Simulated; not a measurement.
Consider the following.

AgPt:
```
CELL_PARAMETERS angstrom
      2.74691     0.00000     0.00000
      0.00000     2.74691     0.00000
      0.00000     0.00000     4.16935
ATOMIC_POSITIONS crystal
  Ag 0.00000 0.00000 0.00000
  Pt 0.50000 0.50000 0.50000
```

This is the PBEsol-relaxed structure.

**Question.** All from PBEsol (plane waves, PAW), unless another level is named. Estimate the formation energy from the elements (no fitted shifts).

**Answer.** 0.056 eV/atom.

**Question.** Next, the density of states at the Fermi level?

**Answer.** 0.61 states/eV per atom (mean over ±0.08 eV).

Space group P4/mmm (L1₀ or tetragonal B2). The start of the workflow was typed in or built on a structure type; neither database checked (COD, Materials Project) lists it. Whether it is the stable phase at ambient conditions was not checked. Symmetry was held in the PBEsol relaxation; its stability against distortions is not shown here. The run is not spin-polarised. The references are the lowest solids computed at this level, not always the standard phases. Spin–orbit coupling is left out wherever it is not named.

Potentials: the earlier of the program's two PAW sets. The files were generated under PBE; for other functionals the program regenerates the frozen cores, and for LDA and PBEsol the local potential too.
